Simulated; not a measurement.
# BaCd$_{2}$P$_{2}$: computed property card

BaCd2P2:
```
BaCd2P2
1.0
    4.42313     0.00000     0.00000
   -2.21157     3.83054     0.00000
    0.00000     0.00000     7.59962
Ba Cd P
1 2 2
Cartesian
  0.00000   0.00000   0.00000
  2.21157   1.27685   2.80659
  0.00000   2.55370   4.79303
  2.21157   1.27685   5.56626
  0.00000   2.55370   2.03336
```

Space group P-3m1 (No. 164); conventional cell a = b = 4.4231 Å, c = 7.5996 Å, α = β = 90.00°, γ = 120.00°.

Method: plane-wave PAW r²SCAN. Structure relaxed to zero pressure with the same functional. Other levels are named where they apply.

### Cell and energy

| Quantity | Value |
|---|---|
| Volume per atom | 25.75 Å³ |
| Density | 5.47 g/cm³ |
| Formation energy from the elements (no fitted shifts) | -0.76 eV/atom |

### Electronic structure

| Property | Result |
|---|---|
| Band gap | 1.12 eV (indirect) |
| Valence-band maximum | at Γ |
| Conduction-band minimum | at A |
| Smallest direct gap on the standard path | 1.22 eV |
| Electron effective mass | 0.12, 0.12, 2.8 mₑ (principal values) |
| Electron effective mass with spin–orbit coupling | 0.12, 0.12, 2.8 mₑ (principal values) |
| Hole effective mass, band 1 of 2 at the edge | 0.53 along x, 0.65 along z (mₑ) |
| Hole effective mass, band 2 of 2 at the edge | 0.093 along x, 0.65 along z (mₑ) |
| Hole effective mass with spin–orbit coupling | 0.16, 0.16, 0.65 mₑ (principal values) |
| HSE06 gap on the r²SCAN cell | 1.49 eV |
| Gap with spin–orbit coupling | 1.10 eV |

### Mechanics

| Property | Value |
|---|---|
| Bulk modulus (Birch–Murnaghan fit) | 56.0 GPa |
| Pressure derivative B′ | 4.4 |

### Charges

| Item | Result |
|---|---|
| Bader charges | Ba +1.36, Cd +0.56, P -1.24 e |

The workflow started from a Materials Project entry (that database holds measured and hypothetical structures alike); the Crystallography Open Database copy checked does not list it. Its standing as an ambient phase is unchecked. The r²SCAN relaxation kept the symmetry of its start; whether a distortion lowers the energy is not shown. The references are the lowest solids computed at this level, not always the standard phases. Spin–orbit coupling is left out wherever it is not named.

Potentials: the later of the program's two PAW sets.
